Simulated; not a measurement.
³³S fingerprints of the forms of Li3CuS2

The numbers come from a DFT calculation (r2SCAN, plane waves and PAW, scalar-relativistic, 500 eV cutoff). Q(³³S) = -69.40 mb, I = 3/2. The cells come from the Materials Project (computed, not necessarily observed phases), with the atoms as given. Forces reach 0.3 eV/Å in them. Spin–orbit coupling is left out.

(1) Rank the structures by their largest ³³S |C_Q|, smallest first.
A. P2_1/c, 24 atoms in the cell run; S sites: (1) 1 Cu at 2.15 Å, 5 Li at 2.38–2.47 Å. (2) 1 Cu at 2.16 Å, 6 Li at 2.48–2.59 Å.
B. I4_132, 24 atoms in the cell run; S site: 1 Cu at 2.14 Å, 6 Li at 2.49–2.65 Å
C. Pbcn, 24 atoms in the cell run; S site: 2 Cu at 2.37–2.41 Å, 7 Li at 2.38–2.86 Å

Answers

(1) B (5.33 MHz), C (7.54 MHz), A (8.88 MHz).

Cost: 3 timed runs behind this (inputs of 24 atoms) took 50 s to 5.2 min of wall time each, on one thread of Arm Neoverse V1 or Intel Xeon 6975P-C (Granite Rapids). The hosts were shared, and the program was a development build.
